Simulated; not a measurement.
ZnSnO3:
```
ZnSnO3
1.0
    2.63904     1.52365     4.67033
   -2.63904     1.52365     4.67033
    0.00000    -3.04730     4.67033
Zn Sn O
2 2 6
Direct
  0.29497   0.29497   0.29497
  0.79497   0.79497   0.79497
  0.01257   0.01257   0.01257
  0.51257   0.51257   0.51257
  0.72146   0.11606   0.40523
  0.40523   0.72146   0.11606
  0.11606   0.40523   0.72146
  0.90523   0.61606   0.22146
  0.22146   0.90523   0.61606
  0.61606   0.22146   0.90523
```

Relaxed with PBEsol. Special points in fractions of this cell's reciprocal vectors: Γ (0.000, 0.000, 0.000); T (0.500, 0.500, 0.500); H2 (0.762, 0.238, 0.500); H0 (0.500, -0.238, 0.238); L (0.500, 0.000, 0.000); S0 (0.369, -0.369, 0.000); S2 (0.631, 0.000, 0.369); F (0.500, 0.000, 0.500).

### Question
List the band energies nearest the valence-band maximum at these points for plane-wave PAW PBEsol.

### Answer
In eV from the valence-band maximum; about four levels below and three above (degenerate sets whole), none deeper than 8.9 eV; points with the same levels are listed once.

| k | below | above |
|---|---|---|
| Γ | -0.59 -0.59 0.00 0.00 | 1.25 5.55 6.19 |
| T | -0.30 -0.30 -0.30 -0.30 | 4.29 4.29 7.11 7.11 |
| H2 | -0.67 -0.67 -0.25 -0.25 | 4.95 4.95 6.59 6.59 |
| L | -0.75 -0.75 -0.26 -0.26 | 4.47 4.47 6.34 6.34 |
| S0 | -0.78 -0.66 -0.23 -0.19 | 4.71 4.96 6.42 |
| F | -0.90 -0.71 -0.24 -0.16 | 4.60 5.79 6.20 |

Space group R3c. The cell was relaxed with PBEsol under the symmetry of its start. Scalar-relativistic: spin–orbit coupling is off unless named, which matters more the heavier the elements.

Potentials: the later of the program's two PAW sets.
